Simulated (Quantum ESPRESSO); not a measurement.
YPO$_{4}$, space group I4₁/amd (No. 141):

```xyz
12
Lattice="-3.4473 3.4473 3.0138 3.4473 -3.4473 3.0138 3.4473 3.4473 -3.0138" Properties=species:S:1:pos:R:3 pbc="T T T"
Y      0.0000     3.4473     1.5069
Y      0.0000     0.0000     0.0000
P      0.0000     0.0000     3.0138
P      3.4474     0.0000     1.5069
O      3.4474     2.2348    -0.9690
O      4.6599     0.0000     0.5379
O      0.0000     1.2126     2.0448
O      2.2348     0.0000     0.5379
O      3.4474     1.2126     2.4759
O      1.2126     0.0000     3.9828
O      3.4474    -1.2126     2.4759
O      2.2348     3.4473     0.9690
```
The cell was made here from an entry of the Crystallography Open Database (unchecked): atoms relaxed with PBE in the measured cell (PBE without dispersion, pw.x of a modified build of Quantum ESPRESSO, symmetry kept).  Stability against distortions was not tested. The run has no spin polarisation.

| site | Wyckoff letter | site symmetry |
|---|---|---|
| Y | a | -4m2 |
| P | b | -4m2 |
| O | h | m |

Cores are frozen. Against all-electron runs on small test molecules, this scheme's |Vzz| missed by −2 to +6 % on O. Y, P had no test against all-electron runs.

Problem. Where does symmetry force the field gradient to vanish or to be axial, and what does a PBE PAW density (pw.x of Quantum ESPRESSO, JTH datasets) with the all-electron reconstruction of Petrilli and co-workers give?

Solution. 
```
site                                by symmetry  Vzz (a.u.)   η_Q
----  -----------------------------------------  ----------  ----
Y     axial, η = 0 (an axis of order 3 or more)      -0.241  0.00
P     axial, η = 0 (an axis of order 3 or more)      -0.091  0.00
O                                     η is free       0.940  0.17
```
